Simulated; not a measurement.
Input file for the program:

Input:
```yaml
crystal:
  lattice:
    - [8.95735, 0.0, 0.0]
    - [0.0, 2.99372, 0.0]
    - [0.0, 0.0, 3.75811]
  atoms:
    - { symbol: Si, position: [0.87225, 0.25, 0.36689] }
    - { symbol: Si, position: [0.12775, 0.75, 0.63311] }
    - { symbol: Si, position: [0.62775, 0.75, 0.86689] }
    - { symbol: Si, position: [0.37225, 0.25, 0.13311] }
    - { symbol: O, position: [0.65483, 0.25, 0.51479] }
    - { symbol: O, position: [0.34517, 0.75, 0.48521] }
    - { symbol: O, position: [0.84517, 0.75, 0.01479] }
    - { symbol: O, position: [0.15483, 0.25, 0.98521] }
kpoints:
  mp_grid: { grid: [3, 8, 6] }
basis: { xc_grid: 2 }
hamiltonian:
  xc: pbe
  dispersion: d3bj
  pseudopotentials: { paw: { folder: ./paw }, kind: paw }
scf:
  occupations: { method: gaussian, width: 0.05 }
relax:
  f_tol: 0.02
  max_steps: 150
  cell: {}
output: { eigenvalues: true }
```

Output (shortened):

```
Pseudopotential: Si, paw, valence charge 4
Pseudopotential: O, paw, valence charge 6
Functional definition: PBE
Crystal: 8 atoms, lattice volume = 100.777 Å³
Basis set: ecut = 420 eV, 1931 PW (Γ), exchange–correlation on 120×48×54 points (8 copies of the dense FFT grid, shifted against one another)
Bands: 28, of which v1, the nominal top of the filled ones, is band 20 counted from 1 (19 counted from 0)
Symmetry: 8 space group operations
Space group: Pnma (ITA 62), of the structure as read, at distance tolerance 4.7e-5 Å
k-points: 40 of 144
SCF 1 converged in 7 iterations: F = -4812.283570 eV  dr2 = 2.51e-8
relax step   1: F+E_penalty+E_count = -4812.28356979 eV  Δ(F+E_penalty+E_count) = +0.000e0 eV  max|allowed force component| = 1.338e0 eV/Å  Δτ_max = 0.0000 Å  P = -11.998 GPa  Ω = 100.777 Å³  (7 SCF iters, dr2 threshold 1.00e-7 eV, accepted)
Crystal: 8 atoms, lattice volume = 99.052 Å³
Basis set: ecut = 420 eV, 1925 PW (Γ), exchange–correlation on 120×48×54 points (8 copies of the dense FFT grid, shifted against one another)
SCF 2 converged in 6 iterations: F = -4813.189927 eV  dr2 = 7.46e-7
relax step   2: F+E_penalty+E_count = -4813.18992715 eV  Δ(F+E_penalty+E_count) = -9.064e-1 eV  max|allowed force component| = 1.247e0 eV/Å  Δτ_max = 0.1491 Å  P = -11.332 GPa  Ω = 99.052 Å³  energy of the carried Pulay correction = +2.956e-3 eV  (6 SCF …
Crystal: 8 atoms, lattice volume = 88.991 Å³
Basis set: ecut = 420 eV, 1745 PW (Γ), exchange–correlation on 120×48×54 points (8 copies of the dense FFT grid, shifted against one another)
SCF 3 converged in 6 iterations: F = -4813.746044 eV  dr2 = 2.30e-7
relax step   3: F+E_penalty+E_count = -4813.74604408 eV  Δ(F+E_penalty+E_count) = -5.561e-1 eV  max|allowed force component| = 1.191e0 eV/Å  Δτ_max = 0.1074 Å  P = +8.619 GPa  Ω = 88.991 Å³  energy of the carried Pulay correction = +2.128e-2 eV  (6 SCF iters, …
Crystal: 8 atoms, lattice volume = 93.813 Å³
Basis set: ecut = 420 eV, 1833 PW (Γ), exchange–correlation on 120×48×54 points (8 copies of the dense FFT grid, shifted against one another)
the search or the solves at the SCF's close seem to have found levels that the self-consistency loop had missed (the run counts 2) …
SCF 4 converged in 7 iterations: F = -4814.447591 eV  dr2 = 1.28e-7
relax step   4: F+E_penalty+E_count = -4814.44759097 eV  Δ(F+E_penalty+E_count) = -7.015e-1 eV  max|allowed force component| = 4.998e-1 eV/Å  Δτ_max = 0.1951 Å  P = -3.860 GPa  Ω = 93.813 Å³  energy of the carried Pulay correction = +1.226e-2 eV  (7 SCF …
Crystal: 8 atoms, lattice volume = 90.774 Å³
Basis set: ecut = 420 eV, 1775 PW (Γ), exchange–correlation on 120×48×54 points (8 copies of the dense FFT grid, shifted against one another)
the search or the solves at the SCF's close seem to have found levels that the self-consistency loop had missed (the run counts 5) …
SCF 5 converged in 6 iterations: F = -4815.291452 eV  dr2 = 1.29e-7
relax step   5: F+E_penalty+E_count = -4815.29145212 eV  Δ(F+E_penalty+E_count) = -8.439e-1 eV  max|allowed force component| = 6.047e-1 eV/Å  Δτ_max = 0.1973 Å  P = -4.007 GPa  Ω = 90.774 Å³  energy of the carried Pulay correction = +1.789e-2 eV  (6 SCF …
Crystal: 8 atoms, lattice volume = 88.112 Å³
Basis set: ecut = 420 eV, 1713 PW (Γ), exchange–correlation on 120×48×54 points (8 copies of the dense FFT grid, shifted against one another)
SCF 6 converged in 6 iterations: F = -4815.315125 eV  dr2 = 1.21e-7
relax step   6: F+E_penalty+E_count = -4815.31512481 eV  Δ(F+E_penalty+E_count) = -2.367e-2 eV  max|allowed force component| = 1.051e0 eV/Å  Δτ_max = 0.1777 Å  P = +8.481 GPa  Ω = 88.112 Å³  energy of the carried Pulay correction = +2.297e-2 eV  (6 SCF iters, …
Crystal: 8 atoms, lattice volume = 97.367 Å³
Basis set: ecut = 420 eV, 1919 PW (Γ), exchange–correlation on 120×48×54 points (8 copies of the dense FFT grid, shifted against one another)
SCF 7 converged in 6 iterations: F = -4815.556949 eV  dr2 = 7.74e-7
relax step   7: F+E_penalty+E_count = -4815.55694851 eV  Δ(F+E_penalty+E_count) = -2.418e-1 eV  max|allowed force component| = 4.063e-1 eV/Å  Δτ_max = 0.1202 Å  P = -3.655 GPa  Ω = 97.367 Å³  energy of the carried Pulay correction = +5.895e-3 eV  (6 SCF …
Crystal: 8 atoms, lattice volume = 92.220 Å³
Basis set: ecut = 420 eV, 1813 PW (Γ), exchange–correlation on 120×48×54 points (8 copies of the dense FFT grid, shifted against one another)
SCF 8 converged in 6 iterations: F = -4815.636698 eV  dr2 = 2.38e-8
[...]
relax step  23: F+E_penalty+E_count = -4815.90406146 eV  Δ(F+E_penalty+E_count) = -2.317e-4 eV  max|allowed force component| = 3.791e-3 eV/Å  Δτ_max = 0.0161 Å  P = +0.008 GPa  Ω = 95.036 Å³  energy of the carried Pulay correction = -2.965e-3 eV  (7 SCF iters, accepted)
Crystal: 8 atoms, lattice volume = 95.036 Å³
SCF 24 converged in 6 iterations: F = -4815.910005 eV  dr2 = 6.69e-12
relax step  24: F+E_penalty+E_count = -4815.91000466 eV  Δ(F+E_penalty+E_count) = -5.943e-3 eV  max|allowed force component| = 3.600e-3 eV/Å  Δτ_max = 0.0000 Å  P = +0.115 GPa  Ω = 95.036 Å³  stress off target by 2.94e-1 GPa  SCF on the basis re-selected at …
Crystal: 8 atoms, lattice volume = 95.166 Å³
Basis set: ecut = 420 eV, 1881 PW (Γ), exchange–correlation on 120×36×60 points (8 copies of the dense FFT grid, shifted against one another)
SCF 25 converged in 6 iterations: F = -4815.910365 eV  dr2 = 1.12e-8
relax step  25: F+E_penalty+E_count = -4815.91036493 eV  Δ(F+E_penalty+E_count) = -3.603e-4 eV  max|allowed force component| = 7.555e-3 eV/Å  Δτ_max = 0.0412 Å  P = -0.051 GPa  Ω = 95.166 Å³  energy of the carried Pulay correction = -2.435e-4 eV  (6 SCF …
Crystal: 8 atoms, lattice volume = 95.147 Å³
SCF 26 converged in 6 iterations: F = -4815.910903 eV  dr2 = 6.70e-9
relax step  26: F+E_penalty+E_count = -4815.91090332 eV  Δ(F+E_penalty+E_count) = -5.384e-4 eV  max|allowed force component| = 2.228e-2 eV/Å  Δτ_max = 0.0364 Å  P = -0.090 GPa  Ω = 95.147 Å³  energy of the carried Pulay correction = -2.226e-4 eV  (6 SCF …
Crystal: 8 atoms, lattice volume = 95.137 Å³
Basis set: ecut = 420 eV, 1885 PW (Γ), exchange–correlation on 120×36×60 points (8 copies of the dense FFT grid, shifted against one another)
SCF 27 converged in 6 iterations: F = -4815.911817 eV  dr2 = 4.68e-8
relax step  27: F+E_penalty+E_count = -4815.91181744 eV  Δ(F+E_penalty+E_count) = -9.141e-4 eV  max|allowed force component| = 5.513e-2 eV/Å  Δτ_max = 0.0893 Å  P = -0.462 GPa  Ω = 95.137 Å³  energy of the carried Pulay correction = -2.295e-4 eV  (6 SCF …
Crystal: 8 atoms, lattice volume = 94.922 Å³
Basis set: ecut = 420 eV, 1877 PW (Γ), exchange–correlation on 120×36×60 points (8 copies of the dense FFT grid, shifted against one another)
SCF 28 converged in 4 iterations: F = -4815.913231 eV  dr2 = 3.01e-7
relax step  28: F+E_penalty+E_count = -4815.91323089 eV  Δ(F+E_penalty+E_count) = -1.413e-3 eV  max|allowed force component| = 2.227e-2 eV/Å  Δτ_max = 0.0114 Å  P = -0.086 GPa  Ω = 94.922 Å³  energy of the carried Pulay correction = +1.538e-4 eV  (4 SCF …
Crystal: 8 atoms, lattice volume = 94.662 Å³
Basis set: ecut = 420 eV, 1869 PW (Γ), exchange–correlation on 120×36×60 points (8 copies of the dense FFT grid, shifted against one another)
SCF 29 converged in 6 iterations: F = -4815.914235 eV  dr2 = 6.80e-9
relax step  29: F+E_penalty+E_count = -4815.91423492 eV  Δ(F+E_penalty+E_count) = -1.004e-3 eV  max|allowed force component| = 3.321e-3 eV/Å  Δτ_max = 0.0280 Å  P = +0.011 GPa  Ω = 94.662 Å³  energy of the carried Pulay correction = +5.989e-4 eV  (6 SCF …
Crystal: 8 atoms, lattice volume = 94.321 Å³
Basis set: ecut = 420 eV, 1857 PW (Γ), exchange–correlation on 120×36×60 points (8 copies of the dense FFT grid, shifted against one another)
SCF 30 converged in 7 iterations: F = -4815.916547 eV  dr2 = 1.18e-9
relax step  30: F+E_penalty+E_count = -4815.91654719 eV  Δ(F+E_penalty+E_count) = -2.312e-3 eV  max|allowed force component| = 1.645e-2 eV/Å  Δτ_max = 0.0739 Å  P = -0.003 GPa  Ω = 94.321 Å³  energy of the carried Pulay correction = +1.160e-3 eV  (7 SCF …
Crystal: 8 atoms, lattice volume = 93.689 Å³
Basis set: ecut = 420 eV, 1833 PW (Γ), exchange–correlation on 120×36×60 points (8 copies of the dense FFT grid, shifted against one another)
SCF 31 converged in 6 iterations: F = -4815.904396 eV  dr2 = 6.10e-9
relax step  31: F+E_penalty+E_count = -4815.90439607 eV  Δ(F+E_penalty+E_count) = +1.215e-2 eV  max|allowed force component| = 9.040e-2 eV/Å  Δτ_max = 0.1292 Å  P = -0.779 GPa  Ω = 93.689 Å³  energy of the carried Pulay correction = +2.147e-3 eV  (6 SCF …
Crystal: 8 atoms, lattice volume = 93.990 Å³
Basis set: ecut = 420 eV, 1829 PW (Γ), exchange–correlation on 120×36×60 points (8 copies of the dense FFT grid, shifted against one another)
SCF 32 converged in 8 iterations: F = -4815.912558 eV  dr2 = 1.23e-11
relax step  32: F+E_penalty+E_count = -4815.91255758 eV  Δ(F+E_penalty+E_count) = +3.990e-3 eV  max|allowed force component| = 1.419e-1 eV/Å  Δτ_max = 0.0242 Å  P = +0.325 GPa  Ω = 93.990 Å³  energy of the carried Pulay correction = +1.690e-3 eV  (8 SCF …
Crystal: 8 atoms, lattice volume = 94.223 Å³
Basis set: ecut = 420 eV, 1837 PW (Γ), exchange–correlation on 120×36×60 points (8 copies of the dense FFT grid, shifted against one another)
SCF 33 converged in 8 iterations: F = -4815.916954 eV  dr2 = 2.04e-12
relax step  33: F+E_penalty+E_count = -4815.91695450 eV  Δ(F+E_penalty+E_count) = -4.073e-4 eV  max|allowed force component| = 3.513e-3 eV/Å  Δτ_max = 0.0116 Å  P = -0.011 GPa  Ω = 94.223 Å³  energy of the carried Pulay correction = +1.318e-3 eV  (8 SCF iters, accepted)
Crystal: 8 atoms, lattice volume = 94.223 Å³
Basis set: ecut = 420 eV, 1837 PW (Γ), exchange–correlation on 108×36×64 points (8 copies of the dense FFT grid, shifted against one another)
SCF 34 converged in 5 iterations: F = -4815.916567 eV  dr2 = 2.08e-11
relax step  34: F+E_penalty+E_count = -4815.91656658 eV  Δ(F+E_penalty+E_count) = +3.879e-4 eV  max|allowed force component| = 3.580e-3 eV/Å  Δτ_max = 0.0000 Å  P = -0.001 GPa  Ω = 94.223 Å³  stress off target by 8.08e-2 GPa  SCF on the basis re-selected at …
Crystal: 8 atoms, lattice volume = 94.130 Å³
SCF 35 converged in 6 iterations: F = -4815.916852 eV  dr2 = 8.04e-11
relax step  35: F+E_penalty+E_count = -4815.91685239 eV  Δ(F+E_penalty+E_count) = -2.858e-4 eV  max|allowed force component| = 6.579e-3 eV/Å  Δτ_max = 0.0112 Å  P = -0.017 GPa  Ω = 94.130 Å³  energy of the carried Pulay correction = +1.557e-4 eV  (6 SCF …
Crystal: 8 atoms, lattice volume = 94.130 Å³
SCF 36 converged in 8 iterations: F = -4815.916713 eV  dr2 = 2.40e-15
relax step  36: F+E_penalty+E_count = -4815.91671336 eV  Δ(F+E_penalty+E_count) = +1.390e-4 eV  max|allowed force component| = 6.591e-3 eV/Å  Δτ_max = 0.0000 Å  P = -0.019 GPa  Ω = 94.130 Å³  stress off target by 4.31e-2 GPa  SCF on the basis re-selected at …
SCF converged after 8 iterations
Stability not checked: this state was not tested for a lower state beside it, because too few of the mixer's solves of this state at the end of the SCF gave a …
Free energy (F): -4815.916713 eV
Harris-Foulkes:  -4815.916713 eV  (|F-HF|=9.09e-13)
Internal energy: -4815.915540 eV  (E = F + TS)
E sigma→0 (E₀):  -4815.916127 eV
Entropy (-TS):   -0.001173 eV (-0.147 meV/atom)
Fermi energy:    9.392213 eV
--- Per-component energies (eV) ---
  E_band       = -30.905045
  E_kinetic    = 862.399127
  E_local      = -1944.637557  (includes V_loc(G=0)·N_el)
  E_nonlocal   = 293.980288
  E_hartree    = 751.447819
  E_xc         = -517.087288
  E_vxc        = -563.638457  (∫ρ·V_xc dr)
  E_paw        = -2698.378723  (= ΣΔE_a)
  E_vpaw       = -181.907341  (= ΣTr[D̂ρ^β])
  E_aug_tail   = 0.003258  (compensation charges beyond the density's cutoff)
  E_ewald      = -1561.849218
  E_disp       = -1.793246  (pairwise vdW)
  E_smearing   = -0.001173  (= −TS)
  E_closure    =  0.000000  (closes the sum)
  Σ components = -4815.916713   (vs F -4815.916713, Δ=0.00e0)
--- Forces (eV/Å), atoms counted from 1 ---
  atom   1  Si     0.00268081     0.00000000     0.00186307
  atom   2  Si    -0.00268081     0.00000000    -0.00186307
  atom   3  Si    -0.00268081     0.00000000     0.00186307
  atom   4  Si     0.00268081     0.00000000    -0.00186307
  atom   5  O      0.00659115     0.00000000    -0.00416124
  atom   6  O     -0.00659115     0.00000000     0.00416124
  atom   7  O     -0.00659115     0.00000000    -0.00416124
  atom   8  O      0.00659115     0.00000000     0.00416124
  max |Σ_I F_I| component: 8.67e-19 eV/Å
--- Stress (GPa, compression-positive) ---
       -0.003983       0.000000       0.000000
        0.000000      -0.043136       0.000000
        0.000000       0.000000      -0.008772
  P = ⅓ Tr σ = -0.0186 GPa (-0.186 kbar)
--- Band table (eV; the first three rows and the last of 40) ---
  k-point 0: bands = ["-14.3394", "-14.2148", "-12.3439", "-12.2884", "-4.4675", "-3.3144", "-1.0124", "-0.1416", "0.9833", "1.5689", "2.0058", "2.9704", "3.0111", "4.1725", "4.1892", "4.7906", "4.9296", "5.1524", "6.7493", "8.5493", "11.6895", "12.0495", …
  k-point 1: bands = ["-14.2355", "-14.1127", "-12.5250", "-12.4558", "-4.2265", "-3.0079", "-1.2793", "0.0887", "0.7715", "1.7233", "1.9115", "3.0416", "3.0815", "4.0800", "4.1005", "4.4888", "4.7431", "4.8304", "6.9830", "8.3311", "11.4674", "12.3953", …
  k-point 2: bands = ["-13.9367", "-13.8195", "-12.9672", "-12.8762", "-3.6012", "-2.2001", "-1.9455", "-0.0298", "0.7319", "1.9245", "2.1612", "3.2417", "3.2789", "3.5957", "3.8384", "3.8659", "4.2516", "4.2859", "7.4601", "8.0304", "11.4790", "12.4638", …
  k-point 39: bands = ["-12.2298", "-12.2298", "-12.2160", "-12.2160", "-2.5073", "-2.5073", "-2.3362", "-2.3362", "0.7381", "0.7381", "0.8047", "0.8047", "3.8592", "3.8592", "4.0399", "4.0399", "5.4192", "5.4192", "6.2371", "6.2371", "10.4966", "10.4966", …
--- Relaxed structure (32 steps of the walk, 28 accepted, 4 SCFs on fresh bases) ---
  F+E_penalty+E_count = -4815.91671336 eV   max|allowed force component| = 6.591e-3 eV/Å   (the final SCF, on the basis selected at the relaxed cell)
  cell:  # Å, volume = 94.1300 Å³
    - [8.042932921880709, 0.0, 0.0]
    - [0.0, 2.5881967000036457, 0.0]
    - [0.0, 0.0, 4.521850293656175]
  atoms:
    - { symbol: Si, position: [0.875604347987842, 0.25000000000000006, 0.5723516813992569] }
    - { symbol: Si, position: [0.12439565201215763, 0.7500000000000001, 0.42764831860074326] }
    - { symbol: Si, position: [0.624395652012158, 0.7500000000000001, 1.072351681399257] }
    - { symbol: Si, position: [0.3756043479878424, 0.25000000000000006, -0.07235168139925674] }
    - { symbol: O, position: [0.7423155004230089, 0.25000000000000006, 0.8967220680136566] }
    - { symbol: O, position: [0.2576844995769914, 0.7500000000000001, 0.10327793198634352] }
    - { symbol: O, position: [0.7576844995769914, 0.7500000000000001, 0.3967220680136564] }
    - { symbol: O, position: [0.24231550042300853, 0.25000000000000006, 0.6032779319863436] }
```

Cost: about 6 core-minutes (a rough figure) on shared cores.

The start of the workflow was typed in or built on a structure type; neither database checked (COD, Materials Project) lists it. Its standing as an ambient phase is unchecked. The cell was relaxed with PBE+D3(BJ) under the symmetry of its start; whether a distortion lowers the energy is not shown.

Potentials: the earlier of the program's two PAW sets.

The program is a plane-wave DFT code.
